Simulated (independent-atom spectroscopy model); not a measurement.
# X-ray reflectivity of GaN / GaAs

Model calculation of the specular X-ray reflectivity by Parratt recursion with Névot-Croce roughness and Henke factors; no beam divergence or background; θ is the grazing angle of incidence, not 2θ. Photon energy 17479.3 eV; layers from the top.

| layer | density (g/cm³) | thickness (nm) | roughness of its top (nm) |
| --- | --- | --- | --- |
| GaN | 5.84 | 14.4 | 0.32 |
| GaAs | 5.32 | substrate | 0.42 |

```csv
θ (°),log₁₀ R
0.08,-0.02
0.11,-0.04
0.14,-0.09
0.17,-0.66
0.2,-1.42
0.23,-1.68
0.26,-1.86
0.29,-2.19
0.32,-2.50
0.35,-2.58
0.38,-2.66
0.41,-2.87
0.44,-3.13
0.47,-3.22
0.5,-3.24
0.53,-3.36
0.56,-3.58
0.59,-3.73
0.62,-3.73
0.65,-3.77
0.68,-3.92
0.71,-4.12
0.74,-4.18
0.77,-4.17
0.8,-4.25
0.83,-4.42
0.86,-4.56
0.89,-4.57
0.92,-4.58
0.95,-4.69
0.98,-4.86
1.01,-4.94
1.04,-4.94
1.07,-4.98
1.1,-5.11
1.13,-5.25
1.16,-5.30
1.19,-5.30
1.22,-5.37
1.25,-5.51
1.28,-5.62
1.31,-5.64
1.34,-5.66
1.37,-5.76
1.4,-5.89
1.43,-5.97
1.46,-5.99
1.49,-6.03
1.52,-6.14
1.55,-6.26
```

The reflectivity stays below one half from 0.17° on. Away from its ends the grid shows no minima deeper than 0.02 in log₁₀ R, and log₁₀ R is -6.3 at 1.55°.
